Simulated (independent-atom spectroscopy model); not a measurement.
# Angle-resolved photoemission from 0.39 nm WO₃ on Al₂O₃

Simulated: angle-resolved photoelectron peak ratio of a uniform film on a substrate, with effective attenuation lengths from TPP-2M inelastic mean free paths (nominal band gaps) corrected for elastic scattering by the single-scattering albedo, Dirac-Hartree-Slater cross sections, magic-angle geometry in the dipole approximation. Angles are from the surface normal. Film WO₃ (6.76 g/cm³) on Al₂O₃ (3.95 g/cm³), photon energy 1486.7 eV, peaks W 4d5/2 (film) and Al 2s (substrate).

Attenuation lengths: 1.81 nm for the film peak in the film, 1.96 nm for the substrate peak in the film and 2.81 nm in the substrate.

The ratio is R = R∞·[1 − exp(−d/(L_f cos θ))]/exp(−d/(L_s cos θ)), with L_f and L_s the first two lengths and R∞ = 3.096 the ratio of the bulk signals, which holds the third.

```
emission angle (°)  film/substrate ratio
                 0                 0.732
                10                 0.744
                20                 0.783
                30                 0.857
                40                 0.983
                45                  1.08
                50                  1.20
                55                  1.37
```
